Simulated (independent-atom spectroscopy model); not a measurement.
X-ray reflectivity of SiC / Ni / ZnO / Al₂O₃

Simulated: specular X-ray reflectivity by Parratt recursion with Névot-Croce roughness and Henke factors; no beam divergence or background; θ is the grazing angle of incidence, not 2θ. Photon energy 17479.3 eV; layers from the top.

| layer | density (g/cm³) | thickness (nm) | roughness of its top (nm) |
| --- | --- | --- | --- |
| SiC | 2.92 | 8.39 | 0.96 |
| Ni | 8.78 | 10.8 | 0.1 |
| ZnO | 5.27 | 5.85 | 0.98 |
| Al₂O₃ | 3.95 | substrate | 0.68 |

```tsv
θ (°)	log₁₀ R
0.07	0.00
0.09	-0.01
0.11	-0.01
0.13	-0.02
0.15	-0.05
0.17	-0.13
0.19	-0.33
0.21	-0.59
0.23	-0.94
0.25	-1.39
0.27	-1.87
0.29	-1.98
0.31	-1.88
0.33	-1.92
0.35	-2.13
0.37	-2.45
0.39	-2.84
0.41	-3.29
0.43	-3.28
0.45	-2.93
0.47	-2.79
0.49	-2.81
0.51	-2.95
0.53	-3.12
0.55	-3.27
0.57	-3.42
0.59	-3.58
0.61	-3.72
0.63	-3.77
0.65	-3.70
0.67	-3.62
0.69	-3.61
0.71	-3.67
0.73	-3.80
0.75	-3.93
0.77	-4.00
0.79	-4.01
0.81	-4.02
0.83	-4.07
0.85	-4.14
0.87	-4.20
0.89	-4.23
0.91	-4.25
0.93	-4.27
0.95	-4.32
0.97	-4.38
0.99	-4.43
1.01	-4.46
1.03	-4.48
1.05	-4.51
1.07	-4.55
1.09	-4.60
1.11	-4.64
1.13	-4.67
1.15	-4.69
1.17	-4.72
1.19	-4.75
1.21	-4.79
1.23	-4.83
1.25	-4.85
```

The reflectivity stays below one half from 0.19° on. Away from its ends the grid shows 3 minima deeper than 0.02 in log₁₀ R, and log₁₀ R is -4.9 at 1.25°.
